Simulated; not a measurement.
NiSb2Te4:
```
CELL_PARAMETERS angstrom
      4.15671     0.00000     0.00000
     -2.07835     3.59981     0.00000
      0.00000     0.00000    47.00000
ATOMIC_POSITIONS crystal
  Te 0.00000 0.00000 0.61001
  Sb 0.66667 0.33333 0.42650
  Te 0.66667 0.33333 0.52914
  Sb 0.33333 0.66667 0.57350
  Te 0.33333 0.66667 0.47086
  Ni 0.00000 0.00000 0.50000
  Te 0.00000 0.00000 0.38999
```
The run is spin-polarised, in the one order tried: ferromagnetic.
Free-standing layer in the xy plane with vacuum along z and no interaction between images.

Relaxed with r²SCAN+D4.

Q: All from r²SCAN+D4 in a plane-wave PAW code, unless another level is named. Give the Bader charges.

A: Te -0.45 to -0.36, Sb +0.61, Ni +0.39 e.

Q: Predict the net moment.

A: 0.29 μB per atom.

Space group P-3m1 (MnBi2Te4-type). The layer was typed in or built on a layer type; whether it exists free-standing was not checked. The cell was relaxed with r²SCAN+D4 under the symmetry of its start; its stability against distortions is not shown here. Spin order of the final state: ferromagnetic, the only order run, not a proven ground state. The cell computed holds one magnetic atom, so no antiferromagnetic order was within reach. Other orbital occupations within this spin state were not tried. No Hubbard U is applied. Spin–orbit coupling is left out wherever it is not named.

Potentials: the later of the program's two PAW sets.
